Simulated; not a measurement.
The start is a randomly generated symmetric cell of TiCo (space group No. 191). A full variable-cell relaxation at zero pressure is run with PBEsol (plane waves to 420 eV, PAW, scalar-relativistic). The first steps use a coarse 13×13×8 k-mesh.

The start:
```
CELL_PARAMETERS angstrom
      2.87462     0.00000     0.00000
     -1.43731     2.48949     0.00000
      0.00000     0.00000     4.22928
ATOMIC_POSITIONS crystal
  Co 0.00000 0.00000 0.00000
  Ti 0.00000 0.00000 0.50000
```
Spin-polarised start, with parallel moments on Co.

Q: How do the shortest distances between atoms change?

A: The closest pairs of elements (up to four, under 3.6 Å), start → end: Co–Ti 2.11 → 2.24 Å; Co–Co 2.87 → 2.61 Å; Ti–Ti 2.87 → 2.61 Å.

Q: What magnetic moments remain?

A: Net 0.28 μB/atom, ferromagnetic.

Q: Write out the relaxed structure.

A: 
```cif
data_CoTi
_chemical_formula_sum 'Co1 Ti1'
_space_group_name_H-M_alt 'P6/mmm'
_space_group_IT_number 191
_space_group_name_Hall '-P 6 2'
_cell_length_a 2.60726
_cell_length_b 2.60726
_cell_length_c 4.47137
_cell_angle_alpha 90.000
_cell_angle_beta 90.000
_cell_angle_gamma 120.000
loop_
_atom_site_label
_atom_site_type_symbol
_atom_site_symmetry_multiplicity
_atom_site_Wyckoff_symbol
_atom_site_fract_x
_atom_site_fract_y
_atom_site_fract_z
_atom_site_occupancy
Co1 Co 1 a 0.00000 0.00000 0.00000 1
Ti1 Ti 1 b 0.00000 0.00000 0.50000 1
```

The space group stays P6/mmm (No. 191) (the run could not lower it), with 2 atoms in the primitive magnetic cell. Final values are on a 20×20×11 k-mesh of the relaxed cell. The start holds a very short contact (Co–Ti 2.11 Å). Spin state reached: ferromagnetic (net 0.28 μB/atom), from parallel starting moments; other spin orders were not run from this start.

The run could not lose the symmetry of its start, so the end can be a saddle point.

All atoms sit on sites fixed by symmetry, so only the cell could relax.

The relaxed structure here is a generated cell of TiCo: the first start was made by a random draw of sites in a space group, and the end was not matched to a known phase here, so it may be hypothetical. Known forms of TiCo include space group No. 221.
